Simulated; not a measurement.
Unnamed-code input:

Unnamed-code input:
```yaml
crystal:
  lattice:
    - [0.0, 3.948335, 3.948335]
    - [3.948335, 0.0, 3.948335]
    - [3.948335, 3.948335, 0.0]
  atoms:
    - { symbol: Cs, position: [0.0, 0.0, 0.0] }
kpoints:
  mp_grid: { grid: [9, 9, 9] }
hamiltonian:
  xc: r2scan
  pseudopotentials: { kind: paw }
scf:
  occupations: { method: gaussian, width: 0.1 }
relax:
  f_tol: 0.01
  max_steps: 60
  cell: { stress_tol: 0.004 }
output: { eigenvalues: true }
```

Output (shortened):

```
Relaxation: its limit of steps is 60 (relax.max_steps)
Pseudopotentials: kind: paw
Pseudopotential: Cs, paw, valence charge 9
Functional definition: r2SCAN
Crystal: 1 atoms, lattice volume = 123.104 Å³
Basis set: ecut = 500 eV, 3119 PW (Γ), exchange–correlation on 180×180×180 points (64 copies of the dense FFT grid, shifted against one another)
Bands: 9, of which v1, the nominal top of the filled ones, is band 5 counted from 1 (4 counted from 0)
Symmetry: 48 space group operations
Space group: Fm-3m (ITA 225), of the structure as read, at distance tolerance 5.0e-5 Å
k-points: 35 of 729
PAW frozen core: Cs, regenerated for the run's functional
Initial wavefunctions: pseudopotential atomic-orbital guess
Eigensolver: davidson
Functional: x = r2scan, c = r2scan; τ floored in thin density (d = 2e-4 eV/Å³)
all-band conjugate gradients solve this SCF's bands
SCF 1 converged in 7 iterations: F = -5685.926484 eV  dr2 = 4.29e-8
relax step   1: F+E_penalty+E_count = -5685.92648385 eV  Δ(F+E_penalty+E_count) = +0.000e0 eV  max|allowed force component| = 0.000e0 eV/Å  Δτ_max = 0.0000 Å  P = +0.011 GPa  Ω = 123.104 Å³  (7 SCF iters, dr2 threshold 1.00e-7 eV, accepted)
density extrapolation: transplant  |δρ|_rms = 2.532e-3 e/Å³  SAD shift = 6.339e-5 e/Å³
Crystal: 1 atoms, lattice volume = 123.151 Å³
Initial density: handed on by an earlier stage of this run
Initial wavefunctions: those handed on with the density
SCF 2 converged in 5 iterations: F = -5685.926487 eV  dr2 = 1.61e-10
relax step   2: F+E_penalty+E_count = -5685.92648680 eV  Δ(F+E_penalty+E_count) = -2.949e-6 eV  max|allowed force component| = 0.000e0 eV/Å  Δτ_max = 0.0000 Å  P = +0.010 GPa  Ω = 123.151 Å³  energy of the carried Pulay correction = -4.263e-8 eV  (5 SCF …
density extrapolation: transplant  |δρ|_rms = 2.531e-3 e/Å³  SAD shift = 8.902e-4 e/Å³
Crystal: 1 atoms, lattice volume = 123.814 Å³
Basis set: ecut = 500 eV, 3143 PW (Γ), exchange–correlation on 180×180×180 points (64 copies of the dense FFT grid, shifted against one another)
SCF 3 converged in 6 iterations: F = -5685.926507 eV  dr2 = 2.01e-10
relax step   3: F+E_penalty+E_count = -5685.92650671 eV  Δ(F+E_penalty+E_count) = -1.991e-5 eV  max|allowed force component| = 0.000e0 eV/Å  Δτ_max = 0.0000 Å  P = +0.000 GPa  Ω = 123.814 Å³  energy of the carried Pulay correction = -6.422e-7 eV  (6 SCF …
Crystal: 1 atoms, lattice volume = 123.814 Å³
Initial wavefunctions: pseudopotential atomic-orbital guess (no wavefunctions were taken with the density)
SCF 4 converged in 8 iterations: F = -5685.926507 eV  dr2 = 1.07e-14
relax step   4: F+E_penalty+E_count = -5685.92650727 eV  Δ(F+E_penalty+E_count) = -5.634e-7 eV  max|allowed force component| = 0.000e0 eV/Å  Δτ_max = 0.0000 Å  P = +0.000 GPa  Ω = 123.814 Å³  stress off target by 1.55e-4 GPa  SCF on the basis re-selected at …
SCF converged after 8 iterations
Stability not checked: this state was not tested for a lower state beside it, because too few of the mixer's solves of this state at the end of the SCF gave a …
Free energy (F): -5685.926507 eV
Harris-Foulkes:  -5685.926507 eV  (|F-HF|=9.09e-13)
Internal energy: -5685.921238 eV  (E = F + TS)
E sigma→0 (E₀):  -5685.923873 eV
Entropy (-TS):   -0.005269 eV (-5.269 meV/atom)
Fermi energy:    2.053147 eV
--- Per-component energies (eV) ---
  E_band       = -99.735899
  E_kinetic    = 140.734000
  E_local      = -406.570719  (includes V_loc(G=0)·N_el)
  E_nonlocal   = 29.264215
  E_hartree    = 142.686437
  E_xc         = -160.827653
  E_vxc        = -135.551539  (∫ρ·V_xc dr)
  E_paw        = -5093.304059  (= ΣΔE_a)
  E_vpaw       = -19.794163  (= ΣTr[D̂ρ^β])
  E_aug_tail   =  0.000000  (compensation charges beyond the density's cutoff)
  E_vtau       = 6.809434  (kinetic-family band-sum trace: ∫τ·v_τ [+ j·A + Jᵃ·Aᵃ] dr)
  E_ewald      = -337.953338
  E_core_change = 0.049879  (= ΣΔE_core)
  E_smearing   = -0.005269  (= −TS)
  E_closure    = 0.000000  (closes the sum)
  Σ components = -5685.926507   (vs F -5685.926507, Δ=0.00e0)
--- Forces (eV/Å), atoms counted from 1 ---
  atom   1  Cs     0.00000000     0.00000000     0.00000000
  max |Σ_I F_I| component: 0.0 eV/Å
--- Stress (GPa, compression-positive) ---
        0.000155       0.000000       0.000000
        0.000000       0.000155       0.000000
        0.000000       0.000000       0.000155
  P = ⅓ Tr σ = 0.0002 GPa (0.002 kbar)
  The stress holds the Pulay correction. Without it, at fixed plane waves, as pw.x and ABINIT print it: P = 0.0000 GPa
  The stress includes an estimate of the error left by incomplete SCF convergence (largest component  0.0000 GPa …
--- Band table (eV; the first three rows and the last of 35) ---
  k-point 0: bands = ["-22.8171", "-9.2071", "-9.2071", "-9.2071", "0.2995", "4.7193", "4.7193", "4.7193", "5.8214"]
  k-point 1: bands = ["-22.8165", "-9.2201", "-9.2088", "-9.2088", "0.4262", "4.4353", "4.7730", "4.7730", "5.7027"]
  k-point 2: bands = ["-22.8151", "-9.2526", "-9.2131", "-9.2131", "0.7879", "3.8957", "4.8087", "4.8087", "5.6516"]
  k-point 34: bands = ["-22.8109", "-9.2842", "-9.2705", "-9.2441", "2.6829", "3.2365", "3.2421", "4.4932", "6.3198"]
  band table: 9 of 9 bands, residual norms ≤ 1.0e-3 eV
--- Relaxed structure (3 steps of the walk, 3 accepted, 1 SCFs on fresh bases) ---
  F+E_penalty+E_count = -5685.92650727 eV   max|allowed force component| = 0.000e0 eV/Å   (the final SCF, on the basis selected at the relaxed cell)
to start a new deck from the relaxed geometry:
  cell:  # Å, volume = 123.8138 Å³
    - [0.0, 3.9559096372904587, 3.9559096372904587]
    - [3.9559096372904587, 0.0, 3.9559096372904587]
    - [3.9559096372904587, 3.9559096372904587, 0.0]
  atoms:
    - { symbol: Cs, position: [0.0, 0.0, 0.0] }
```

Cost: roughly 40 core-seconds on shared cores.

The workflow started from a Materials Project entry (that database holds measured and hypothetical structures alike); the Crystallography Open Database files this formula in space group No. 225, but the cells were not matched. It is not the phase usual at ambient conditions (space group No. 229). Symmetry was held in the r²SCAN relaxation; whether a distortion lowers the energy is not shown. Scalar-relativistic: spin–orbit coupling is off unless named, which matters more the heavier the elements.

Potentials: the later of the program's two PAW sets.

The unnamed code is a plane-wave DFT program.
